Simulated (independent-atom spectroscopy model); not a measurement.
# Ion backscattering of RbRe₃Br₁₀

Material: RbRe₃Br₁₀, density 5.491 g/cm³ (from a DFT-relaxed cell). Simulated ion backscattering from a thin film (Rutherford cross sections with L'Ecuyer screening, mean atomic weights, no energy loss or resonances); ideal resolution, and atoms about as light as the ion give no peak.

Conditions: 2 MeV ⁴He ions, scattering angle 160°.

| energy (keV) | assignment | relative intensity | kinematic factor | cross section (b/sr) |
| --- | --- | --- | --- | --- |
| 1646 | Br | 73.0 | 0.8232 | 1.67 |
| 1668 | Rb | 8.2 | 0.8338 | 1.87 |
| 1840 | Re | 100.0 | 0.9200 | 7.62 |

**Question.** How do the shares of the listed intensity compare with the atomic fractions?

**Answer.** Re: 55.2 % of the intensity, 21.4 % of the atoms; Br: 40.3 % of the intensity, 71.4 % of the atoms; Rb: 4.5 % of the intensity, 7.1 % of the atoms. The Rutherford cross section grows roughly as Z².
